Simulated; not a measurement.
Q: Al$_{2}$Au (fluorite or antifluorite type, Fm-3m) is relaxed with r²SCAN in a plane-wave PAW code. What lattice parameters of the conventional cell result?

A: a = 6.010 Å.

The cell was relaxed with r²SCAN under the symmetry of its start. Spin–orbit coupling is left out wherever it is not named.

Potentials: the earlier of the program's two PAW sets.
